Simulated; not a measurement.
Relaxed HfS2 (CdI2 type):

```yaml
crystal:
  lattice:
    - [7.21151, 0.00000, 0.00000]
    - [-1.80288, 3.12267, 0.00000]
    - [0.00000, 0.00000, 5.76790]
  atoms:
    - { symbol: Hf, position: [0.00000, 0.00000, 0.00000] }
    - { symbol: Hf, position: [0.50000, 0.00000, 0.00000] }
    - { symbol: S, position: [0.16667, 0.66667, 0.25252] }
    - { symbol: S, position: [0.66667, 0.66667, 0.25252] }
    - { symbol: S, position: [0.33333, 0.33333, 0.74748] }
    - { symbol: S, position: [0.83333, 0.33333, 0.74748] }
```

In each cell atom 2 (Hf, nearest neighbour S at 2.541 Å; its periodic images, 3.6 Å or more away, move with it) moves by s·(0.000, 0.000, 1.000) (along Cartesian z), the rest being held.

All values below come from PBE-D3(BJ) (plane waves to 420 eV, PAW, scalar-relativistic). k mesh 9×9×5 (Γ-centred), Fermi-Dirac smearing 0.05 eV. F∥ is the force on the atom along that direction. HfS2 is run without spin polarisation. HfS2 was relaxed with its symmetry unable to fall. Spin-orbit coupling is left out, though Hf is heavy. The PAW data are the program's earlier set.

| s (Å) | F∥ (eV/Å) |
|---|---|
| -0.250 | 2.838 |
| -0.200 | 2.263 |
| -0.150 | 1.691 |
| -0.100 | 1.123 |
| -0.050 | 0.560 |
| 0.000 | 0.000 |
| 0.050 | -0.560 |
| 0.100 | -1.123 |
| 0.150 | -1.691 |
| 0.200 | -2.263 |
| 0.250 | -2.838 |

Problem. What is the force constant k = d²E/ds² of this move at s = 0?

Solution. 11.2 eV/Å². The forces along the line at the two nearest points give (0.560 − (-0.560)) / (2·0.050) = 11.20 eV/Å²; the next pair corrects for the finite step.

(For displaced atoms, the force is minus the slope of the energy, and its curvature is a force constant, which sets phonon frequencies.)
